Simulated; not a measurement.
The start is a relaxed AlNi3 cell, doubled along one cell vector, shaken by Gaussian noise of σ = 0.08 Å a coordinate. The structure is fully relaxed (lattice and positions, P = 0) with PBE (plane waves to 420 eV, PAW, scalar-relativistic). First-step values are on the input's coarse k-mesh.

Input (later rounds restart from its end on a renewed k-mesh):
Input:
```yaml
crystal:
  lattice:
    - [4.122751412, 0, 0]
    - [-4.122751412, 7.1408149125, 0]
    - [0, 0, 4.4487370287]
  atoms:
    - { symbol: Ni, position: [0.0025413064, -0.0000220192, 0.5066676179] }
    - { symbol: Ni, position: [-0.0236273518, 0.5145494967, 0.4850071328] }
    - { symbol: Ni, position: [0.3223781525, 0.3442621211, 0.0038963247] }
    - { symbol: Ni, position: [0.3153258177, 0.8324725431, 0.0244087525] }
    - { symbol: Ni, position: [0.6298128085, 0.1552213445, -0.0131425625] }
    - { symbol: Ni, position: [0.6557903956, 0.6648417982, -0.019749423] }
    - { symbol: Al, position: [0.0200758416, 0.0054955121, 0.0132268267] }
    - { symbol: Al, position: [0.0034476949, 0.4839120235, 0.024005746] }
basis: { ecutwfc: 420, ecutrho_ratio: 4, xc_grid: 2, fft_grid_basis: typed }
kpoints: { mp_grid: { grid: [9, 5, 7] } }
hamiltonian:
  xc: pbe
  dispersion: none
  pseudopotentials: { kind: paw }
scf: { occupations: { method: fermi_dirac, width: 0.05 } }
relax: { f_tol: 0.01, max_steps: 100, cell: { stress_tol: 0.02 } }
output: { forces: true, stress: true }
```

Largest initial force: 2.85 eV/Å, on Al8 (atoms numbered as listed)
Energy released: 1.09 eV/atom
Relative to the parent: It does not go back: it reaches Pmma (No. 51), 1.03 eV/atom below the parent
Band gap at the end: no gap (metallic)
Optimiser moves: 25

Final structure:

Space group Pmma (No. 51); a = 3.617 Å, b = 3.445 Å, c = 7.327 Å, α = β = γ = 90.00°

| atom | site | symmetry | x | y | z |
|---|---|---|---|---|---|
| Ni | 2e | mm2 | 0.2500 | 0.0000 | 0.1202 |
| Ni | 2e | mm2 | 0.2500 | 0.0000 | 0.6249 |
| Ni | 2f | mm2 | 0.7500 | 0.5000 | 0.1205 |
| Al | 2f | mm2 | 0.2500 | 0.5000 | 0.3579 |

Final values are on a 13×14×7 k-mesh of the relaxed cell. No spin polarisation in the result. A magnetic state may lie lower.

The relaxed structure here is a generated cell of AlNi3: the first start was made by placing the elements on the sites of a structure type, and the end was not matched to a known phase here, so it may be hypothetical. Known forms of AlNi3 include space group No. 221.
